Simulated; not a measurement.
Cs$_{2}$NaScF$_{6}$ in space group Fm-3m (No. 225; Cs on 8c, Na on 4b, Sc on 4a, F on 24e) at seven volumes, plane-wave PAW LDA, atoms relaxed at each in a fixed cubic cell. One row is withheld.

| V (Å³/atom) | P (GPa) | gap on the k-mesh (eV) |
|---|---|---|
| 14.403 | 6.21 | 7.05 |
| 14.877 | 3.73 | 7.08 |
| 15.352 | 1.67 | 7.09 |
| 15.827 | -0.01 | 7.10 |
| 16.302 | -1.38 | 7.11 |
| 16.777 | ? | ? |
| 17.251 | -3.41 | 7.11 |

Question: Fit the shown pressures and predict the withheld one.

Answer: P = (3/2)B₀(x^(7/2) − x^(5/2))[1 + (3/4)(B′ − 4)(x − 1)] with x = (V₀/V)^(2/3). Least squares on the six rows gives V₀ = 15.825 Å³/atom, B₀ = 50.5 GPa, B′ = 5.68. At V = 16.777, x = 0.9618 and P = -2.50 GPa. The run itself gave -2.49 GPa.

Question: Do the same for the gap.

Answer: A parabola in y = ln(V/V₀) gives E_g = 7.10 + (0.3)y + (-2)y² eV; at y = 0.0584 that is 7.11 eV. The run gave 7.11 eV.

The workflow started from a Materials Project entry (that database holds measured and hypothetical structures alike); the Crystallography Open Database copy checked does not list it. Whether it is the stable phase at ambient conditions was not checked. Symmetry was held in the LDA relaxation; phonons on a q-mesh show no instability. No spin polarisation was allowed. Spin–orbit coupling is left out wherever it is not named.

Potentials: the later of the program's two PAW sets.
